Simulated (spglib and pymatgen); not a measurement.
```cif
data_Ge4Pt4
_chemical_formula_sum 'Ge4 Pt4'
_space_group_name_H-M_alt 'Pnma'
_space_group_IT_number 62
_space_group_name_Hall '-P 2ac 2n'
_cell_length_a 5.75601
_cell_length_b 3.73003
_cell_length_c 6.11156
_cell_angle_alpha 90.000
_cell_angle_beta 90.000
_cell_angle_gamma 90.000
loop_
_space_group_symop_operation_xyz
  'x, y, z'
  '-x, -y, -z'
  '-x+1/2, -y, z+1/2'
  'x+1/2, y, -z+1/2'
  'x+1/2, -y+1/2, -z+1/2'
  '-x+1/2, y+1/2, z+1/2'
  '-x, y+1/2, -z'
  'x, -y+1/2, z'
loop_
_atom_site_label
_atom_site_type_symbol
_atom_site_symmetry_multiplicity
_atom_site_Wyckoff_symbol
_atom_site_fract_x
_atom_site_fract_y
_atom_site_fract_z
_atom_site_occupancy
Ge1 Ge 4 c 0.18607 0.25000 0.41199 1
Pt1 Pt 4 c 0.00185 0.75000 0.19271 1
```

Task: Decompose the zone-centre vibrations into irreducible representations and say which are IR or Raman active.

Result: Point group mmm, 8 atoms in the primitive cell, 24 modes. Γ = 4Ag + 2B1g + 4B2g + 2B3g + 2Au + 4B1u + 2B2u + 4B3u. Acoustic: B1u + B2u + B3u. IR active: 3B1u + B2u + 3B3u. Raman active: 4Ag + 2B1g + 4B2g + 2B3g. Silent: 2Au. (Labels as in phonopy's character tables, standard setting.)

Task: State what symmetry allows for the dielectric, piezoelectric and elastic tensors.

Result: 
- Point group: mmm
- Centre of inversion: yes
- Chiral (Sohncke) group: no
- Spontaneous polarisation: forbidden
- Dielectric tensor: 3 independent; non-zero ε11, ε22, ε33
- Piezoelectric tensor: all zero
- Elastic tensor: 9 independent; non-zero C11, C12, C13, C22, C23, C33, C44, C55, C66

(Cartesian frame: a along x, b in the xy plane; Voigt indices.)

Structure: Materials Project mp-542640, relaxed with DFT. Analysis: spglib and pymatgen, 0.01 Å.
